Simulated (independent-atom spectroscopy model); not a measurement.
# X-ray reflectivity of CeO₂ / Si

Model calculation of the specular X-ray reflectivity by Parratt recursion with Névot-Croce roughness and Henke factors; no beam divergence or background; θ is the grazing angle of incidence, not 2θ. Photon energy 8047.8 eV; layers from the top.

```
layer  density (g/cm³)  thickness (nm)  roughness of its top (nm)
 CeO₂             6.15            1.66                       0.55
   Si             2.33       substrate                       0.55
```

(θ (°), log₁₀ R): (0.100, -0.04), (0.150, -0.06), (0.200, -0.11), (0.250, -0.81), (0.300, -1.24), (0.350, -1.51), (0.400, -1.71), (0.450, -1.88), (0.500, -2.02), (0.550, -2.15), (0.600, -2.26), (0.650, -2.37), (0.700, -2.48), (0.750, -2.57), (0.800, -2.67), (0.850, -2.77), (0.900, -2.86), (0.950, -2.95), (1.000, -3.04), (1.050, -3.14), (1.100, -3.23), (1.150, -3.32), (1.200, -3.42), (1.250, -3.51), (1.300, -3.61), (1.350, -3.71), (1.400, -3.81), (1.450, -3.91), (1.500, -4.01), (1.550, -4.12), (1.600, -4.23), (1.650, -4.34), (1.700, -4.45), (1.750, -4.57), (1.800, -4.68), (1.850, -4.81), (1.900, -4.93), (1.950, -5.06), (2.000, -5.20), (2.050, -5.34), (2.100, -5.48), (2.150, -5.63), (2.200, -5.78), (2.250, -5.94), (2.300, -6.10), (2.350, -6.27), (2.400, -6.45), (2.450, -6.63), (2.500, -6.81), (2.550, -7.00)

The reflectivity stays below one half from 0.25° on. Away from its ends the grid shows no minima deeper than 0.02 in log₁₀ R, and log₁₀ R is -7.0 at 2.55°.
